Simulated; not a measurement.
RaPd2 in the AlB2-type structure

Level of theory: DFT, PBE, scalar-relativistic, no spin polarisation; plane waves to 600 eV with PAW datasets, 8×8×8 k-mesh, Gaussian smearing of 0.05 eV; PAW files: the program's generated set soft_2.

```
Ra Pd
1.0
     4.55856    0.00000    0.00000
    -2.27928    3.94783    0.00000
     0.00000    0.00000    4.61845
Ra Pd
1 2
Direct
  0.00000 0.00000 0.00000
  0.33333 0.66667 0.50000
  0.66667 0.33333 0.50000
```

The cell came from substitution into a structure type; no database entry of this phase was matched, which doesn't show that none exists.

The cell has space group P6/mmm (read at 0.01 Å). In it the stress is -0.02, -0.02, -0.01, 0.00, 0.00, 0.00 GPa and the largest force component 0.000 eV/Å. Each change below starts from this cell, without further relaxation. Stress is in GPa, positive in compression, in the order xx, yy, zz, yz, xz, xy; energies are counted from the cell above and are free energies with the smearing's entropy, which match forces and stress in a metal.

Task: One atom was moved along a Cartesian axis, and these forces appeared. Which atom, and about how far?
```tsv
atom	Fx (eV/Å)	Fy	Fz
Ra1	0.084	-0.009	0.000
Pd2	0.777	0.124	0.000
Pd3	-0.861	-0.114	0.000
```

Result: Atom 3 (Pd) is moved by 0.12 Å along x; the energy changes by 51.6 meV per cell.

Task: What happens when atom 2 (Pd) is moved by 0.08 Å along z?

Result: The energy changes by 7.6 meV per cell, and the force on it along the shift is -0.189 eV/Å (−F/u = 2.36 eV/Å²). Stress: -0.01, -0.01, -0.01, 0.00, 0.00, 0.00.
```tsv
atom	Fx (eV/Å)	Fy	Fz
Ra1	0.000	0.000	0.111
Pd2	0.000	0.000	-0.189
Pd3	0.000	0.000	0.078
```
In a harmonic crystal the energy would rise by −½F·u = ½ × 2.36 × 0.08² eV = 7.5 meV, which matches.

Task: What stress follows from an engineering strain of 2 % in xx, atoms carried along?

Result: -1.99, -0.87, -0.56, 0.00, 0.00, 0.00 GPa; the energy changes by 10.7 meV per cell.
```tsv
atom	Fx (eV/Å)	Fy	Fz
Ra1	0.000	0.000	0.000
Pd2	0.000	-0.102	0.000
Pd3	0.000	0.102	0.000
```
The change of the stress over the strain gives a clamped-atom stiffness of about 98 GPa for this component, a secant value that lies under the elastic constant in tension and over it in compression, by several per cent for each per cent of strain.
In a harmonic crystal the energy would rise by V(½Cε² − σ₀ε), with σ₀ the stress of the unstrained cell, = 10.4 meV, which matches.

Task: What stress follows from an engineering strain of 3 % in xx, atoms carried along?

Result: -2.86, -1.25, -0.80, 0.00, 0.00, 0.00 GPa; the energy changes by 23.3 meV per cell.
```
atom  Fx (eV/Å)      Fy     Fz
 Ra1      0.000   0.000  0.000
 Pd2      0.000  -0.143  0.000
 Pd3      0.000   0.143  0.000
```
The change of the stress over the strain gives a clamped-atom stiffness of about 94 GPa for this component, a secant value that lies under the elastic constant in tension and over it in compression, by several per cent for each per cent of strain.
In a harmonic crystal the energy would rise by V(½Cε² − σ₀ε), with σ₀ the stress of the unstrained cell, = 22.4 meV, close to the run's value; the rest has the sign of the anharmonic part, which a secant stiffness overstates.

Scalar-relativistic only: spin–orbit splittings of the heavy atoms' levels are missing.

Timing: 5 timed runs behind this (PBE single point; inputs of 3 atoms) took 32 to 91 s of wall time each (median 34 s), on 2 threads (processor not recorded). The program was a development build.
